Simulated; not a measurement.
Cr:
```
CELL_PARAMETERS angstrom
      2.93212     0.00000     0.00000
      0.00000     4.25870     0.00000
      0.00000     0.00000    26.00000
ATOMIC_POSITIONS crystal
  Cr 0.00000 0.00000 0.50000
  Cr 0.50000 0.50000 0.50000
```
The run is spin-polarised; directions of the spins, atom by atom: ↑ ↓.
The layer is periodic in x and y and isolated along z.

In-plane strain on the r²SCAN+D4-relaxed layer, atoms relaxed; the unnamed program at the r²SCAN+D4 level (PAW). Strained cells keep their symmetry and size, so buckling under compression is not allowed; words on stability below refer to the unstrained layer.

```
strain x / y (%)  ΔE (meV/atom)  tension xx (N/m)  tension yy (N/m)  work function (eV)
----------------  -------------  ----------------  ----------------  ------------------
-2 / -2                     8.5             -1.39             -0.85                4.47
-1 / 0                      1.1             -0.51             -0.16                4.47
0 / 0                       0.0             -0.04              0.00                4.45
0 / 1                       0.4              0.11              0.23                4.46
1 / 0                       0.7              0.40              0.14                4.45
2 / 2                       7.1              1.06              0.71                4.44
```

Space group Cmmm (flat triangular-type). The layer was typed in or built on a layer type; whether it exists free-standing was not checked. It is flat by the symmetry kept. Symmetry was held in the r²SCAN+D4 relaxation, as lowered by the spin order; its stability against distortions is not shown here. Magnetic state: antiferromagnetic, chosen from 2 collinear starts compared on coarse meshes (ties went to the first, and starts can fall back to one state), not a proven ground state. Other orbital occupations within this spin state were not tried. The pairwise dispersion correction was not fitted to metals.

Potentials: the later of the program's two PAW sets.
